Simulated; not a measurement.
Given:

PbI₂:
```
PbI2
1.0
    2.29695     1.32615    14.28373
   -2.29695     1.32615    14.28373
    0.00000    -2.65229    14.28373
Pb I
2 4
Cartesian
  0.00000   0.00000   0.00000
  0.00000   0.00000  21.42560
  0.00000   0.00000  37.57964
  0.00000   0.00000   5.27156
  0.00000   0.00000  30.43754
  0.00000   0.00000  12.41366
```

This is the r²SCAN+D4-relaxed structure.

Q: All from the unnamed program at the r²SCAN+D4 level (PAW), unless another level is named. Estimate the electron effective mass with spin–orbit coupling.

A: 0.27, 0.27, 2.5 mₑ (principal values).

Q: Next, the gap with spin–orbit coupling?

A: 1.81 eV.

Q: Give the band gap.

A: 2.68 eV (direct).

Q: Predict the electron effective mass.

A: 0.26, 0.26, 1.8 mₑ (principal values).

Q: And the weight of the valence-edge state by species (Voronoi cells)?

A: I 82 %, Pb 18 %.

Q: Next, the valence-band maximum?

A: at Γ.

Space group R-3m. The workflow started from a Materials Project entry (that database holds measured and hypothetical structures alike); the Crystallography Open Database files this formula in space group No. 166, but the cells were not matched. It is not the phase usual at ambient conditions (space group No. 164). The r²SCAN+D4 relaxation kept the symmetry of its start; its stability against distortions is not shown here. Scalar-relativistic: spin–orbit coupling is off unless named, which matters more the heavier the elements.

Potentials: the later of the program's two PAW sets.
